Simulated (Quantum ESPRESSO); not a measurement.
## Band energies of GaS monolayer

```xyz
4
Lattice="3.5702 0.0000 0.0000 -1.7851 3.0919 0.0000 0.0000 0.0000 18.2000" Properties=species:S:1:pos:R:3 pbc="T T T"
S      0.0000     0.0000     2.3030
S      0.0000     0.0000    -2.3030
Ga     0.0000     2.0612    -1.2184
Ga     0.0000     2.0612     1.2184
```

norm-conserving PBE (stringent potentials; Quantum ESPRESSO, 114 Ry, scalar-relativistic); path ΓMKΓ; energies in eV from the valence-band maximum.

| k (1/Å) | point | band 23 | band 24 | band 25 | band 26 | band 27 | band 28 | band 29 | band 30 |
|---|---|---|---|---|---|---|---|---|---|
| 0.00 | Γ | -0.83 | -0.83 | -0.73 | -0.73 | -0.11 | 2.72 | 3.75 | 5.43 |
| 0.11 |  | -1.08 | -0.96 | -0.88 | -0.77 | -0.07 | 2.92 | 3.95 | 5.25 |
| 0.23 |  | -1.66 | -1.51 | -1.02 | -0.90 | -0.02 | 3.34 | 4.24 | 5.03 |
| 0.45 |  | -2.97 | -2.32 | -1.46 | -1.29 | -0.05 | 3.46 | 3.73 | 5.67 |
| 0.56 |  | -3.39 | -2.30 | -1.68 | -1.50 | -0.18 | 3.05 | 3.55 | 5.52 |
| 0.79 |  | -3.40 | -2.03 | -2.01 | -1.81 | -0.77 | 2.63 | 3.07 | 4.92 |
| 0.90 |  | -3.19 | -2.12 | -1.90 | -1.90 | -1.08 | 2.56 | 2.91 | 4.71 |
| 1.02 | M | -3.09 | -2.15 | -1.93 | -1.85 | -1.22 | 2.55 | 2.85 | 4.64 |
| 1.25 |  | -3.31 | -2.71 | -2.50 | -1.72 | -1.21 | 2.96 | 3.42 | 5.21 |
| 1.37 |  | -3.72 | -3.26 | -2.47 | -1.66 | -1.23 | 2.97 | 3.74 | 5.07 |
| 1.60 | K | -4.21 | -3.81 | -2.23 | -1.58 | -1.37 | 2.74 | 3.99 | 5.05 |
| 1.69 |  | -4.14 | -3.73 | -2.31 | -1.60 | -1.30 | 2.79 | 3.97 | 5.03 |
| 1.87 |  | -3.64 | -3.25 | -2.80 | -1.75 | -0.88 | 3.15 | 3.95 | 4.89 |
| 1.96 |  | -3.29 | -3.06 | -2.91 | -1.88 | -0.64 | 3.38 | 4.00 | 4.83 |
| 2.05 |  | -3.24 | -2.89 | -2.55 | -2.02 | -0.41 | 3.58 | 4.06 | 4.86 |
| 2.23 |  | -3.16 | -2.26 | -2.08 | -1.83 | -0.10 | 3.85 | 4.12 | 5.11 |
| 2.32 |  | -2.85 | -2.27 | -1.71 | -1.50 | -0.03 | 4.03 | 4.03 | 5.12 |
| 2.51 |  | -1.90 | -1.72 | -1.14 | -1.00 | -0.01 | 3.53 | 4.43 | 4.82 |
| 2.60 |  | -1.39 | -1.27 | -0.97 | -0.85 | -0.04 | 3.17 | 4.19 | 5.03 |
| 2.78 | Γ | -0.83 | -0.83 | -0.73 | -0.73 | -0.11 | 2.72 | 3.75 | 5.43 |

The PBE gap is indirect, 2.55 eV, from 69 % of the way from K to Γ to M; the smallest direct gap is 2.83 eV. Another valence extremum on the path lies within 0.02 eV, too close to call. The valence-band maximum lies 6.22 eV below the vacuum level.

Spin-orbit splittings are left out.

Geometry relaxed with PBEsol.
